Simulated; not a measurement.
## Smearing, entropy and the zero-width energy in Sn3Bi

Level of theory: DFT PBEsol, scalar-relativistic, plane waves, PAW.

```cif
data_structure
_symmetry_space_group_name_H-M 'P 1'
_symmetry_Int_Tables_number 1
_cell_length_a 5.4433
_cell_length_b 5.4433
_cell_length_c 5.4433
_cell_angle_alpha 60.000
_cell_angle_beta 60.000
_cell_angle_gamma 60.000
_cell_volume 114.05
loop_
_atom_site_label
_atom_site_type_symbol
_atom_site_fract_x
_atom_site_fract_y
_atom_site_fract_z
_atom_site_occupancy
Sn1 Sn 0.00000 0.00000 0.00000 1
Sn2 Sn 0.25000 0.25000 0.25000 1
Sn3 Sn 0.75000 0.75000 0.75000 1
Bi1 Bi 0.50000 0.50000 0.50000 1
```

```json
{
 "plane-wave cutoff": "420 eV",
 "Γ-centred k-mesh": "10×10×10",
 "spin treatment": "unpolarised"
}
```

The same metal under several smearings of width σ, on one mesh. F is the free energy, TS the smearing's entropy term for the cell of 4 atoms, and E = F + TS. Gaussian occupations are ½ erfc[(ε − μ)/σ], and N counts both spins. Spin–orbit coupling is left out, which shifts the bands of heavy elements.

| rule | σ (eV) | F − F(narrowest) (meV/atom) | TS (meV/cell) |
| --- | --- | --- | --- |
| Fermi–Dirac | 0.05 | -0.690 | 14.084 |
| Fermi–Dirac | 0.1 | -7.063 | 73.980 |
| Fermi–Dirac | 0.3 | -86.302 | 718.062 |
| Gaussian | 0.1 | 0.000 | 6.909 |
| Gaussian | 0.3 | -10.331 | 104.484 |

Task: For a density of states N (both spins) that is flat over the smeared range, TS = Nσ²/2 (Gaussian) and (π²/3)Nσ² (Fermi–Dirac). What N does each run give?

Result:
| rule | σ (eV) | N (states/eV a cell) |
| --- | --- | --- |
| Fermi–Dirac | 0.05 | 1.71 |
| Fermi–Dirac | 0.1 | 2.25 |
| Fermi–Dirac | 0.3 | 2.43 |
| Gaussian | 0.1 | 1.38 |
| Gaussian | 0.3 | 2.32 |

Equal entropy needs σ_Gauss = π√(2/3) σ_FD = 2.57 σ_FD, so a Fermi–Dirac width acts like a Gaussian one 2.57 times as large. At moderate widths N lies between 1.38 and 2.32. The drift shows structure in the density of states within the smeared window (a rise with width points to a dip at the Fermi level, a fall to a peak or a steep flank), or a mesh too coarse for the narrower widths. At the narrowest widths only the few mesh levels within σ of μ count, so N can scatter there.

Task: To second order F = E0 − TS/2 and E = E0 + TS/2. How well does E0 = (E + F)/2 undo the smearing?

Result:
```tsv
rule	σ (eV)	F − E0(narrowest) (meV/atom)	(E + F)/2 − E0(narrowest) (meV/atom)
Fermi–Dirac	0.05	-1.55	0.21
Fermi–Dirac	0.1	-7.93	1.32
Fermi–Dirac	0.3	-87.17	2.59
Gaussian	0.1	-0.86	0.00
Gaussian	0.3	-11.20	1.87
```

At Gaussian 0.3 eV the free energy is off by -11.20 meV/atom and the mean by 1.87. What remains is of order σ⁴ plus the mesh error of the narrowest run, which is no exact reference. Forces and stress are derivatives of F, not of E0, so they keep the σ² error.

Timing: 5 timed runs behind this (PBEsol single point; inputs of 4 atoms) needed 6.6 to 9.4 s of wall time each (median 8.5 s), on one thread of Intel Xeon 6975P-C (Granite Rapids) or Intel Xeon at 2.7 GHz. Launch command: `dft run input.yaml --threads 1 --pin off --max-ram 2560MiB --backend cpu --events-out ev --progress --plain --runs-dir out`. The hosts were shared, and the program was a development build.
